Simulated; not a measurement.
In plane-wave PAW PBE, CaGaSi in the hexagonal phase (P-6m2; Ca on 1e, Ga on 1b, Si on 1d) relaxes to a = 4.150 Å, c = 4.364 Å. Its formation energy from the elements is -0.45 eV/atom, with no fitted shifts.

Electronic character: metallic (no gap).

The workflow started from a Materials Project entry (that database holds measured and hypothetical structures alike); the Crystallography Open Database copy checked does not list it. With Ga and Si taken as one species the cell has the higher symmetry P6/mmm, so it may be an ordered model of a mixed-site phase. Whether it is the stable phase at ambient conditions was not checked. Symmetry was held in the PBE relaxation; its stability against distortions is not shown here. The references are the lowest solids computed at this level, not always the standard phases. Spin–orbit coupling is left out wherever it is not named.

Potentials: the later of the program's two PAW sets.
